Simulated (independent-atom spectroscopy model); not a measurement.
# Ba₂PCl: electron backscattering and penetration

Material: Ba₂PCl, density 4.029 g/cm³ (from a cell in the Crystallography Open Database). Monte Carlo simulation with 6000 electron tracks, free-atom Dirac elastic cross sections and the Joy-Luo stopping power; no straggling, secondaries or channelling.

Beam tilt 70° from the normal.

```
beam (keV)  backscatter coefficient  mean exit energy / beam energy  depth holding 99 % of tracks (nm)  median deposition depth (nm)  radius holding 90 % of exits (nm)
         7                     0.62                            0.82                                390                            94                                230
        10                     0.63                            0.83                                680                           170                                400
        50                     0.66                            0.85                               9600                          2500                               5200
```

Run: 1.9 s of CPU time on 1 thread of Intel(R) Xeon(R) Processor @ 2.60GHz (shared host), peak memory 0.87 GiB.
